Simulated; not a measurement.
Si3Ag and its competing phases

All numbers below come from DFT PBE, scalar-relativistic, plane waves, PAW. Settings: cutoff 420 eV, Γ-centred meshes spaced at most about 0.3 Å⁻¹, and about 0.25 Å⁻¹ or finer for metals (2π included), Gaussian smearing. No spin polarisation.

Energies over the elements count from the elements' standard structures at the same level, with no fitted energy shifts.

All energies are static (0 K, no zero-point motion).

The competitors are the elements and 1 reference phase of this chemical system (from databases or known types: SiAg3), relaxed at the same level; other known phases may be missing.

The candidate was reached from: MgSn3 type (P-6m2).

```yaml
crystal:
  lattice:
    - [2.81586, 0.00000, 0.00000]
    - [-1.40793, 2.43861, 0.00000]
    - [0.00000, 0.00000, 9.12576]
  atoms:
    - { symbol: Si, position: [0.00000, 0.00000, 0.00000] }
    - { symbol: Si, position: [0.66667, 0.33333, 0.76423] }
    - { symbol: Si, position: [0.66667, 0.33333, 0.23577] }
    - { symbol: Ag, position: [0.00000, 0.00000, 0.50000] }
```

Problem. Into what would it decompose?

Solution. Its formation energy is 0.455 eV/atom. The lowest competing mixture at this composition is this:

```csv
phase,space group,source,share of atoms,ΔE_f (eV/atom)
Si,-,element,0.7500,-0.0007
Ag,-,element,0.2500,-0.0048
```

The lowest database cells of Si (-0.0007) and Ag (-0.0048) lie slightly below the reference, hence the non-zero entries.

The mixture lies at -0.002 eV/atom, and the candidate lies 0.46 eV/atom above it. The candidate matches no cell in the subsets of the Crystallography Open Database and the Materials Project at hand. A phase this far over the hull is unlikely to be made.
